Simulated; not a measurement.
Clean, relaxed (111) surface of Mo, space group Im-3m (No. 229) (top face towards +c; atoms held fixed, by place in the list: 1, 2, 3, 4):

```
Mo
1.0
     4.42551    0.00000    0.00000
    -2.21275    3.83260    0.00000
     0.00000    0.00000   24.22682
Mo
9
Direct
  0.66667 0.33333 0.35085
  0.33333 0.66667 0.38814
  0.00000 0.00000 0.42543
  0.66667 0.33333 0.46271
  0.33333 0.66667 0.50058
  0.00000 0.00000 0.53749
  0.66667 0.33333 0.58021
  0.33333 0.66667 0.60895
  0.00000 0.00000 0.63871
```

Level of theory: DFT PBEsol, scalar-relativistic, plane waves, PAW. Cutoff 420 eV; k points 9×9×1 on the computed 9-atom cell (Γ-centred); Gaussian smearing, width 0.10 eV; no spin polarisation. The cell repeats along c with a dipole correction in the vacuum.

Li (atom) is adsorbed on the top face, one adsorbate per 17.0 Å², and relaxed from 3 starting sites (fractions of a and b). The adsorption energy is E(slab + adsorbate) − E(slab) − E(free adsorbate, spin-polarised where open-shell). Heights count from the highest slab atom after relaxation. Δφ is the top face's. Δp counts per cell along +c. Bonded neighbours lie within 1.25 times the sum of covalent radii (1.35 for H) and, on that scale, within 12 % of the closest. With the adsorbate the cell is lengthened along c to keep the vacuum.

```json
{"start": "top (Mo) at (0.00, 0.00)", "ends at": "(0.00, 0.00), 1 bonded neighbour (Mo)", "E_ads (eV)": "-1.34", "height (Å)": "2.76", "shortest contact": "Li–Mo 2.76 Å", "Δφ (eV)": "-1.38", "Δp (e·Å)": "+0.131"}
{"start": "bridge (Mo-Mo) at (0.17, 0.33)", "ends at": "(0.33, 0.67), 1 bonded neighbour (Mo)", "E_ads (eV)": "-2.12", "height (Å)": "1.98", "shortest contact": "Li–Mo 2.74 Å", "Δφ (eV)": "-1.29", "Δp (e·Å)": "+0.119"}
{"start": "top (Mo) at (0.33, 0.67)", "ends at": "(0.33, 0.67), 1 bonded neighbour (Mo)", "E_ads (eV)": "-2.12", "height (Å)": "1.97", "shortest contact": "Li–Mo 2.73 Å", "Δφ (eV)": "-1.29", "Δp (e·Å)": "+0.119"}
```


Each end is the local minimum or symmetric point that its start leads to. The slab is only 7.2 Å thick, so the energies aren't converged with thickness.

The adsorbed runs have no spin polarisation, so weakly bound open-shell ends lie too high.

Wall times, where recorded: PBEsol cell relaxation, 3 s on 2 threads of Intel Xeon 6975P-C (Granite Rapids); PBEsol relaxation (4 runs, 9 to 10 atoms), 58 s to 5.8 min each on 2 threads of Intel Xeon 6975P-C (Granite Rapids); PBEsol single point, 68 s on one thread (processor not recorded). Launch command of the longest: `dft run input.yaml --threads 2 --pin off --max-ram 5120MiB --backend cpu --events-out ev --progress --plain --runs-dir out`. This isn't a like-for-like benchmark. Some hosts were shared, so the times are rough. The program was a development build.
